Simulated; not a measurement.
YCo$_{3}$B$_{2}$ in space group P6/mmm (No. 191; Co on 3g, Y on 1a, B on 2c) under volume change, plane-wave PAW PBE, shape and atoms relaxed at each volume.

```tsv
V (Å³/atom)	E − E(relaxed) (meV/atom)	P (GPa)
9.905	67.0	23.78
10.231	28.1	14.57
10.558	6.7	6.72
10.884	0.0	0.00
11.211	6.0	-5.74
11.537	22.8	-10.65
11.864	48.9	-14.84
```

### Question
What does a third-order Birch–Murnaghan fit give for V₀, B₀ and B′?

### Answer
V₀ = 10.88 Å³/atom, B₀ = 207 GPa, B′ = 4.2.

The workflow started from an entry of the Crystallography Open Database (COD). Its standing as an ambient phase is unchecked. The PBE relaxation kept the symmetry of its start; its stability against distortions is not shown here. The workflow began spin-polarised and lost its moments.

Potentials: the later of the program's two PAW sets.
